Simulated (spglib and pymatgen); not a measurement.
**Ga3Ni2 in P-3m1**

Space group P-3m1 (No. 164); a = b = 4.0109 Å, c = 4.8649 Å, α = β = 90.00°, γ = 120.00°

| atom | site | symmetry | x | y | z |
|---|---|---|---|---|---|
| Ga | 2d | 3m. | 0.6667 | 0.3333 | 0.3600 |
| Ga | 1a | -3m. | 0.0000 | 0.0000 | 0.0000 |
| Ni | 2d | 3m. | 0.3333 | 0.6667 | 0.1424 |

All Ni atoms are moved by 0.15 Å along [001], the rest is kept.

Question: Give the symmetry of the changed crystal and its independent sites.

Answer: Trigonal, point group 3m (order 6, from 12), Pearson symbol hP5. Geometry alone; nothing is said of energy. Sites in one of the equivalent settings:

Space group P3m1 (No. 156); a = b = 4.0109 Å, c = 4.8649 Å, α = β = 90.00°, γ = 120.00°

| atom | site | symmetry | x | y | z |
|---|---|---|---|---|---|
| Ga | 1c | 3m. | 0.6667 | 0.3333 | 0.3600 |
| Ga | 1b | 3m. | 0.3333 | 0.6667 | 0.6400 |
| Ga | 1a | 3m. | 0.0000 | 0.0000 | 0.0000 |
| Ni | 1c | 3m. | 0.6667 | 0.3333 | 0.8884 |
| Ni | 1b | 3m. | 0.3333 | 0.6667 | 0.1733 |

The structure is the DFT-relaxed one (GGA, GGA+U or r2SCAN) of Materials Project entry mp-11397. Analysis: spglib and pymatgen, 0.01 Å.
